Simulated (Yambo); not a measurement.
# Optical response of MoSe2 bilayer

```
MoSe2
1.0
    3.28155     0.00000     0.00000
   -1.64078     2.84191     0.00000
    0.00000     0.00000    29.20000
Se Mo
4 2
Direct
  0.33333   0.66667   0.83360
  0.33333   0.66667   0.94834
  0.66667   0.33333   0.05166
  0.66667   0.33333   0.16640
  0.66667   0.33333   0.89098
  0.33333   0.66667   0.10902
```

Yambo, RPA with local fields on PBE bands; 18×18×1 mesh, 113 bands, 2 Ry local-field block, 0.2 eV broadening; field along x.

```csv
E (eV),Im α (Å),Re α (Å),"Im α, independent particles"
0.0,0.00,16.1,0.00
0.5,0.40,16.6,0.44
1.0,1.12,18.2,1.24
1.5,4.18,22.0,4.82
2.0,12.1,23.2,13.9
2.5,20.1,17.2,20.8
3.0,22.3,8.29,21.9
3.5,18.5,2.69,17.8
4.0,16.9,-1.19,17.4
4.5,12.6,-2.55,13.4
5.0,10.8,-3.21,11.8
5.5,8.62,-3.86,9.46
6.0,7.56,-4.10,7.71
6.5,5.37,-4.30,5.40
7.0,3.96,-3.33,4.05
7.5,3.25,-2.30,3.34
8.0,3.06,-1.56,3.18
8.5,3.00,-0.83,3.25
9.0,3.27,-0.23,3.76
9.5,4.53,-0.45,5.41
10.0,4.32,-1.26,5.34
10.5,4.08,-1.60,4.90
11.0,4.08,-2.17,4.64
11.5,3.18,-2.51,3.57
12.0,2.68,-2.46,3.04
12.5,2.41,-2.18,2.72
13.0,2.21,-2.32,2.48
13.5,1.81,-2.10,2.08
14.0,1.75,-1.93,2.03
14.5,1.63,-1.89,1.87
15.0,1.53,-1.87,1.71
15.5,1.26,-1.81,1.34
16.0,1.11,-1.66,1.20
16.5,1.03,-1.47,1.11
17.0,1.13,-1.28,0.92
17.5,1.23,-1.45,0.77
18.0,1.04,-1.52,0.64
```

α is the in-plane polarisability per area of the layer, a length; absorbance is 4πω Im α/c. Structure narrower than a few tenths of an eV can come from the finite k mesh. Convergence of the RPA response with its 18×18×1 mesh was not tested. No excitonic effects at this level.

Spin-orbit coupling is not included.

Geometry relaxed with PBE+D3(BJ).

The potentials are those of PseudoDojo's stringent table.
